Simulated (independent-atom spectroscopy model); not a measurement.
## X-ray reflectivity of MgF₂ / Cu / SnO₂ / Ga₂O₃ / Al₂O₃

Calculated: specular X-ray reflectivity by Parratt recursion with Névot-Croce roughness and Henke factors; no beam divergence or background; θ is the grazing angle of incidence, not 2θ. Photon energy 6930.3 eV; layers from the top.

```csv
layer,density (g/cm³),thickness (nm),roughness of its top (nm)
MgF₂,2.92,28.7,0.41
Cu,8.5,11.6,0.91
SnO₂,6.62,1.94,0.64
Ga₂O₃,5.68,20.5,0.65
Al₂O₃,3.95,substrate,0.3
```

(θ (°), log₁₀ R): (0.070, 0.00), (0.090, 0.00), (0.110, 0.00), (0.130, -0.01), (0.150, -0.01), (0.170, -0.01), (0.190, -0.01), (0.210, -0.01), (0.230, -0.02), (0.250, -0.02), (0.270, -0.03), (0.290, -0.05), (0.310, -0.17), (0.330, -0.20), (0.350, -0.08), (0.370, -0.08), (0.390, -0.13), (0.410, -0.27), (0.430, -0.29), (0.450, -0.25), (0.470, -0.31), (0.490, -0.53), (0.510, -0.93), (0.530, -1.26), (0.550, -1.26), (0.570, -1.26), (0.590, -1.54), (0.610, -2.12), (0.630, -2.00), (0.650, -1.87), (0.670, -2.13), (0.690, -2.69), (0.710, -2.67), (0.730, -2.25), (0.750, -1.93), (0.770, -1.79), (0.790, -1.87), (0.810, -2.21), (0.830, -2.87), (0.850, -3.23)

The reflectivity stays below one half from 0.47° on. Away from its ends the grid shows 4 minima deeper than 0.02 in log₁₀ R, and log₁₀ R is -3.2 at 0.85°.
